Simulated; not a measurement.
**AcO in the PbO-type structure**

Level of theory: DFT, PBEsol, scalar-relativistic, no spin polarisation; plane waves to 600 eV with PAW datasets, 8×8×6 k-mesh, Gaussian smearing of 0.05 eV. The datasets are the program's generated set soft_2.

```
Ac O
1.0
     4.28613    0.00000    0.00000
     0.00000    4.28613    0.00000
     0.00000    0.00000    6.27286
Ac O
2 2
Direct
  0.50000 0.00000 0.19287
  0.00000 0.50000 0.80713
  0.00000 0.00000 0.00000
  0.50000 0.50000 0.00000
```

The cell came from substitution into a structure type; whether the compound takes it is for experiment to say.

The run above is the reference. The same cell was run again with other input settings; several of them aren't fit for production, so the rows show the settings' effect and aren't properties of the material.

| keys changed | outcome | ΔE (meV/atom) | P (GPa) | gap on the mesh (eV) | cell moment (μB) | largest force component (eV/Å) | SCF iterations | rough core-seconds | new warnings |
| --- | --- | --- | --- | --- | --- | --- | --- | --- | --- |
| none (reference) | converged | 0.0 | 0.1 | metal | – | 0.000 | – | – | – |
| basis.ecutrho_ratio: 5 → 8 | converged | 0.0 | 0.1 | metal | – | 0.000 | 10 | 30 | – |

ΔE is the energy with the smearing extrapolated to zero. It is left out where the change alters the Hamiltonian or the spin treatment. The varied runs start from atomic densities (corrected by the program's trained start where that serves), with the default search for lower states unless a row changes it.

Problem. What happens with these changes: scf.convergence.dr2_threshold: 1e-08; basis.ecutwfc: 600 → "18.4 Ry"; scf.lower_state_search: "off"?

Solution. outcome converged, ΔE (meV/atom) 9459.1, P (GPa) -1.1, gap on the mesh (eV) metal, largest force component (eV/Å) 0.028, SCF iterations 11, rough core-seconds 8, new warnings cutoff below recommended; stress scf threshold loose.

1 further run (cut off, refused for memory, with changed atoms or starts, or in doubt) is left out.

Of the reference: Spin–orbit coupling, which matters for such heavy elements, is left out.

Hardware used for the timed runs behind this: 4 threads of Intel Xeon Platinum 8488C (Sapphire Rapids). The hosts were shared, and the program was a development build.
